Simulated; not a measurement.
Simulated powder pattern, Cu Kα, λ = 1.54184 Å (kinematic, ideal powder, no thermal factors, no anomalous dispersion; the 30 strongest lines at most, above 1 %, up to 2θ = 90°):

```tsv
2θ (°)	d (Å)	I/Imax (%)
27.65	3.226	100
39.50	2.281	77
48.90	1.863	27
57.10	1.613	13
64.59	1.443	35
71.65	1.317	26
85.04	1.141	8.5
```

The pattern belongs to a structure relaxed with PBEsol in a plane-wave PAW code.

The compound is LaSb.

Question: Give the crystal system and the lattice parameters.

Answer: cubic, Fm-3m; a = 6.453 Å.

The workflow started from an entry of the Crystallography Open Database (COD). Its standing as an ambient phase is unchecked. The cell was relaxed with PBEsol under the symmetry of its start; of distortions, only those at the zone centre were tested. Scalar-relativistic: spin–orbit coupling is off unless named, which matters more the heavier the elements.

Potentials: the later of the program's two PAW sets.
